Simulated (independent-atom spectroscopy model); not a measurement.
## Simulated characterisation of Hf₂SbP

Density 10.341 g/cm³ (from a DFT-relaxed cell); formula mass 510 g/mol; mass fractions Hf 70.0 %, Sb 23.9 %, P 6.1 %.

**Photon attenuation.** Calculated by the mixture rule from the Elam, Ravel and Sieber tables (narrow beam).

```tsv
hν (keV)	μ/ρ (cm²/g)	half-value layer (mm)	photo (%)	coherent (%)	incoherent (%)
4.73	672.6	0.000997	99.0	1.0	0.0
9.13	126.2	0.00531	96.8	3.2	0.0
10	198.5	0.00338	98.1	1.9	0.0
17.48	68.81	0.00974	97.0	2.9	0.1
20	48.38	0.0139	96.3	3.5	0.2
150	1.195	0.561	85.6	6.0	8.5
200	0.6023	1.11	77.2	7.1	15.8
266	0.3275	2.05	65.5	7.7	26.8
356	0.1939	3.46	51.3	7.5	41.2
511	0.1174	5.71	34.2	6.2	59.6
```

**Core-loss edges.** Simulated for a thin specimen: atoms × partial cross section (first Born approximation, Dirac-Hartree-Slater continuum), single scattering, no white lines or giant resonances. The tabulated P 2p energy lies about 5 eV above that of elemental phosphorus, near the values of phosphates. Listed are K, p, d and f edges from 35 to 3200 eV; where a pair is split by more than 0.35 of the window only the lower edge is given, and overlap of windows is ignored.

Conditions: 200 keV beam, collection semi-angle 20 mrad, window 50 eV.

```csv
edge (eV),assignment,relative intensity,cross section (b)
38,Hf O2,100.0,62900
96,"Sb N2,3",15.7,19700
135,"P L2,3",34.0,42800
212,"Hf N4,5",7.4,4680
381,Hf N3,1.4,852
528,"Sb M4,5",4.7,5910
766,Sb M3,0.35,435
1662,Hf M5,0.27,170
2107,Hf M3,0.067,42.3
2146,P K,0.026,32.2
```

**X-ray optical constants.** Computed refractive index n = 1 − δ + iβ (Henke tables, independent atoms, no near-edge structure). The attenuation length counts photoabsorption alone, and no critical angle is given where β exceeds 0.3 δ.

| hν (eV) | δ | β | attenuation length (μm) | critical angle (°) |
| --- | --- | --- | --- | --- |
| 91.84 | 4.501e-02 | 4.432e-02 | 0.0242 | – |
| 392.4 | 4.546e-03 | 3.039e-03 | 0.0827 | – |
| 863 | 1.489e-03 | 7.230e-04 | 0.158 | – |
| 1390 | 5.980e-04 | 1.697e-04 | 0.418 | 1.98 |
| 2293.2 | 2.735e-04 | 1.170e-04 | 0.368 | – |
| 5270 | 6.040e-05 | 9.821e-06 | 1.91 | 0.630 |
| 11800 | 1.214e-05 | 1.651e-06 | 5.07 | 0.282 |
| 12398.4 | 1.114e-05 | 1.383e-06 | 5.75 | 0.270 |
| 22162.9 | 3.579e-06 | 1.652e-07 | 27.0 | 0.153 |

The total electron density is 2.57 per Å³.

**Photoelectron survey.** Peak areas are calculated for a homogeneous solid (computed cross sections, dipole angular factors, TPP-2M paths, tabulated binding energies of the elements, no chemical shifts). The TPP-2M gap parameter is set to 0, which shortens the paths if the solid is an insulator. The tabulated P 2p energy lies about 5 eV above that of elemental phosphorus, near the values of phosphates. Listed are full shells bound by more than 14 eV, with kinetic energy above 150 eV and area above 1 % of the strongest (a doublet is listed only if both partners pass the cuts on binding and kinetic energy, and then whole if its stronger partner passes 1 %); Auger lines and the 2s levels of N, O and F are left out, and shallow levels are bands in real solids.

Conditions: photon energy 1253.6 eV, 60° between source and analyser.

```tsv
binding energy (eV)	assignment	relative intensity
14.2	Hf 4f7/2	66.6
15.9	Hf 4f5/2	52.4
29.9	Hf 5p3/2	8.7
32.1	Sb 4d5/2	13.3
33.3	Sb 4d3/2	9.2
38.0	Hf 5p1/2	3.9
64.2	Hf 5s	4.3
95.6	Sb 4p	17.9
135.3	P 2p3/2	5.9
136.2	P 2p1/2	3.0
153.2	Sb 4s	5.1
189.3	P 2s	7.5
211.5	Hf 4d5/2	100.0
220.0	Hf 4d3/2	67.7
380.7	Hf 4p3/2	46.6
438.2	Hf 4p1/2	17.7
528.2	Sb 3d5/2	81.1
537.5	Sb 3d3/2	55.3
538.0	Hf 4s	14.9
766.4	Sb 3p3/2	31.6
812.7	Sb 3p1/2	13.9
940.0	Sb 3s	8.3
```
